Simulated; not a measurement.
Data:

BC$_{5}$:
```xyz
6
Lattice="2.5375 0.0000 0.0000 -1.2688 2.1976 0.0000 0.0000 0.0000 6.3633" Properties=species:S:1:pos:R:3 pbc="T T T"
B      0.0000     0.0000     0.0229
C      0.0000     1.4651     0.7076
C      0.0000     1.4651     2.2042
C      1.2688     0.7325     2.7286
C      1.2688     0.7325     4.2756
C      0.0000     0.0000     4.7749
```

This is the PBEsol-relaxed structure.

Q: All from plane-wave PAW PBEsol, unless another level is named. Give the bulk modulus (Birch–Murnaghan fit).

A: 3890 kbar.

Q: Next, the highest zone-centre frequency?

A: 148.7 meV.

Space group P3m1. The start of the workflow was typed in or built on a structure type; the Crystallography Open Database copy checked does not list it. Whether it is the stable phase at ambient conditions was not checked. The cell was relaxed with PBEsol under the symmetry of its start; of distortions, only those at the zone centre were tested. Its formation energy is positive at this level, so the cell may be metastable or incomplete.

Potentials: the earlier of the program's two PAW sets. The files were generated under PBE; for other functionals the program regenerates the frozen cores, and for LDA and PBEsol the local potential too.
